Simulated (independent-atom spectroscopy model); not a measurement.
## X-ray reflectivity of SiO₂ / WS₂ / Al₂O₃

Calculated: specular X-ray reflectivity by Parratt recursion with Névot-Croce roughness and Henke factors; no beam divergence or background; θ is the grazing angle of incidence, not 2θ. Photon energy 8047.8 eV; layers from the top.

```
layer  density (g/cm³)  thickness (nm)  roughness of its top (nm)
 SiO₂             2.18            13.7                       0.76
  WS₂             6.42            2.04                       0.68
Al₂O₃             3.95       substrate                       0.57
```

| θ (°) | log₁₀ R |
| --- | --- |
| 0.1 | -0.01 |
| 0.15 | -0.01 |
| 0.2 | -0.02 |
| 0.25 | -0.06 |
| 0.3 | -1.14 |
| 0.35 | -1.32 |
| 0.4 | -1.43 |
| 0.45 | -1.73 |
| 0.5 | -2.28 |
| 0.55 | -3.19 |
| 0.6 | -2.81 |
| 0.65 | -2.50 |
| 0.7 | -2.50 |
| 0.75 | -2.72 |
| 0.8 | -3.18 |
| 0.85 | -3.72 |
| 0.9 | -3.49 |
| 0.95 | -3.26 |
| 1 | -3.26 |
| 1.05 | -3.47 |
| 1.1 | -3.88 |
| 1.15 | -4.31 |
| 1.2 | -4.18 |
| 1.25 | -3.99 |
| 1.3 | -4.01 |
| 1.35 | -4.22 |
| 1.4 | -4.63 |
| 1.45 | -5.08 |
| 1.5 | -4.98 |
| 1.55 | -4.82 |
| 1.6 | -4.86 |
| 1.65 | -5.09 |
| 1.7 | -5.54 |
| 1.75 | -6.13 |
| 1.8 | -6.04 |
| 1.85 | -5.84 |
| 1.9 | -5.89 |
| 1.95 | -6.17 |
| 2 | -6.74 |
| 2.05 | -8.13 |

The reflectivity stays below one half from 0.3° on. Away from its ends the grid shows 5 minima deeper than 0.02 in log₁₀ R, and log₁₀ R is -8.1 at 2.05°.
